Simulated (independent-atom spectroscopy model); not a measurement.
# Ion backscattering of DyMn₂

Material: DyMn₂, density 8.969 g/cm³ (from a DFT-relaxed cell). Simulated ion backscattering from a thin film (Rutherford cross sections with L'Ecuyer screening, mean atomic weights, no energy loss or resonances); ideal resolution, and atoms about as light as the ion give no peak.

Conditions: 2 MeV ⁴He ions, scattering angle 120°.

| energy (keV) | assignment | relative intensity | kinematic factor | cross section (b/sr) |
| --- | --- | --- | --- | --- |
| 1607 | Mn | 28.8 | 0.8033 | 1.43 |
| 1858 | Dy | 100.0 | 0.9288 | 9.89 |

**Question.** How do the shares of the listed intensity compare with the atomic fractions?

**Answer.** Dy: 77.6 % of the intensity, 33.3 % of the atoms; Mn: 22.4 % of the intensity, 66.7 % of the atoms. The Rutherford cross section grows roughly as Z².
